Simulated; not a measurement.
An input:

Input:
```yaml
crystal:
  lattice:
    - [3.680635861, 0.0, 0.0]
    - [-1.8403179305, 3.1875241577, 0.0]
    - [0.0, 0.0, 5.9306852805]
  atoms:
    - { symbol: Zr, position: [0.0, 0.0, 0.0] }
    - { symbol: S, position: [0.3333333333, 0.6666666667, 0.24245576] }
    - { symbol: S, position: [0.6666666667, 0.3333333333, 0.75754424] }
kpoints:
  mp_grid: { grid: [9, 9, 5] }
hamiltonian:
  xc: r2scan
  dispersion: d4
  pseudopotentials: { kind: paw }
scf:
  occupations: { method: gaussian, width: 0.01 }
relax:
  f_tol: 0.002
  max_steps: 60
  cell: { stress_tol: 0.008 }
output: { eigenvalues: true }
```

Question: How many symmetry operations and irreducible k-points will the run report?

Answer: 12 operations, 50 of 405 k-points.

Question: With a cutoff of 500 eV, how many plane waves at Γ?

Answer: 1785.

It took very roughly 40 core-seconds on shared server cores.

Space group P-3m1 (CdI2 type). The cell was relaxed with r²SCAN+D4 under the symmetry of its start. The run is not spin-polarised.

Potentials: the later of the program's two PAW sets.

The program is a plane-wave DFT code.
